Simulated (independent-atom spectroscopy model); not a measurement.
**X-ray reflectivity of Au / TaN / SrTiO₃**

Simulated: specular X-ray reflectivity by Parratt recursion with Névot-Croce roughness and Henke factors; no beam divergence or background; θ is the grazing angle of incidence, not 2θ. Photon energy 10000 eV; layers from the top.

| layer | density (g/cm³) | thickness (nm) | roughness of its top (nm) |
| --- | --- | --- | --- |
| Au | 16.66 | 5.62 | 0.22 |
| TaN | 13.54 | 33.9 | 0.1 |
| SrTiO₃ | 5.12 | substrate | 0.27 |

| θ (°) | log₁₀ R |
| --- | --- |
| 0.07 | -0.01 |
| 0.09 | -0.01 |
| 0.11 | -0.02 |
| 0.13 | -0.02 |
| 0.15 | -0.03 |
| 0.17 | -0.03 |
| 0.19 | -0.04 |
| 0.21 | -0.04 |
| 0.23 | -0.05 |
| 0.25 | -0.05 |
| 0.27 | -0.06 |
| 0.29 | -0.07 |
| 0.31 | -0.09 |
| 0.33 | -0.11 |
| 0.35 | -0.15 |
| 0.37 | -0.22 |
| 0.39 | -0.32 |
| 0.41 | -0.44 |
| 0.43 | -0.52 |
| 0.45 | -0.66 |
| 0.47 | -0.76 |
| 0.49 | -0.84 |
| 0.51 | -1.02 |
| 0.53 | -1.13 |
| 0.55 | -1.18 |
| 0.57 | -1.37 |
| 0.59 | -1.57 |
| 0.61 | -1.58 |
| 0.63 | -1.69 |
| 0.65 | -1.99 |
| 0.67 | -2.09 |
| 0.69 | -2.01 |
| 0.71 | -2.18 |
| 0.73 | -2.50 |
| 0.75 | -2.35 |
| 0.77 | -2.24 |
| 0.79 | -2.42 |
| 0.81 | -2.60 |
| 0.83 | -2.37 |
| 0.85 | -2.27 |
| 0.87 | -2.43 |
| 0.89 | -2.58 |
| 0.91 | -2.41 |
| 0.93 | -2.31 |
| 0.95 | -2.44 |
| 0.97 | -2.64 |
| 0.99 | -2.55 |
| 1.01 | -2.44 |
| 1.03 | -2.52 |
| 1.05 | -2.77 |
| 1.07 | -2.81 |
| 1.09 | -2.66 |
| 1.11 | -2.69 |
| 1.13 | -2.95 |
| 1.15 | -3.16 |
| 1.17 | -2.99 |
| 1.19 | -2.95 |
| 1.21 | -3.19 |
| 1.23 | -3.56 |
| 1.25 | -3.37 |

The reflectivity stays below one half from 0.39° on. Away from its ends the grid shows 8 minima deeper than 0.02 in log₁₀ R, and log₁₀ R is -3.4 at 1.25°.
